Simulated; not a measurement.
RaMn in the CuAu-type structure

Computed with an electronic-structure code (plane waves, PAW, 600 eV cutoff): r²SCAN, scalar-relativistic, collinear spin, 8×8×8 k-mesh, Gaussian smearing of 0.05 eV; PAW files: the program's generated set soft_2.

```
Ra Mn
1.0
     4.25931    0.00000    0.00000
     0.00000    4.25931    0.00000
     0.00000    0.00000    4.28061
Ra Mn
1 1
Direct
  0.00000 0.00000 0.00000
  0.50000 0.50000 0.50000
```

The cell came from substitution into a structure type; no database entry of this phase was matched, which doesn't show that none exists.

The geometry is fixed. Moments are started on Mn in several ways. q is the propagation vector of an order in a doubled cell, in units of this cell's reciprocal vectors; doubled cells take an equivalent mesh or are counted from a ferromagnetic run in the same cell, unless said otherwise. Energies count from the first row, the state in which the cell was relaxed.

The starts:
- ferromagnetic
- no spin polarisation
- antiparallel, q = (0, 0, 1/2)
- antiparallel, q = (0, 1/2, 0)
- antiparallel, q = (0, 1/2, 1/2)
- small parallel moments

Problem. Which start ends lowest, and how far above it lies the solution without spin polarisation?

Solution. Lowest: antiparallel, q = (0, 1/2, 0), though «antiparallel, q = (0, 0, 1/2)» lies within 1.3 meV/atom, too near to part. Without spin polarisation the energy is 1895 meV/atom higher.

```csv
start,largest typed moment (μB),ΔE (meV/atom),gap on the mesh (eV),P (GPa),final spin moments (μB)
ferromagnetic,4.98,0.0,metal,0.0,Ra -0.16; Mn 4.54
no spin polarisation,0.00,1889.1,metal,-2.9,none
"antiparallel, q = (0, 0, 1/2)",3.50,-5.1,metal,0.3,"Mn 4.64, -4.64"
"antiparallel, q = (0, 1/2, 0)",3.50,-6.4,metal,0.3,"Mn 4.64, -4.64"
"antiparallel, q = (0, 1/2, 1/2)",3.50,10.5,metal,0.7,"Mn 4.89, -4.89"
small parallel moments,0.50,0.0,metal,0.0,Ra -0.16; Mn 4.54
```

r²SCAN tends to overstate moments and magnetic energies in metals.

Without spin polarisation the pressure is 3.1 GPa lower than in the lowest state, so the magnetic solution wants the larger cell.

Only orders that fit these small cells were tried, so the real crystal's order may be another.

No spin–orbit coupling, a notable omission for heavy elements. Site moments are of spin, integrated over atomic spheres.

Wall time of the runs, where recorded: r2SCAN single point (5 runs, 2 to 4 atoms), 29 s to 2.1 min each; r2SCAN fixed-volume relaxation (2 atoms), 99 s. They ran on 2 threads (processor not recorded). The times give a sense of scale, and aren't a controlled comparison. The program was a development build.
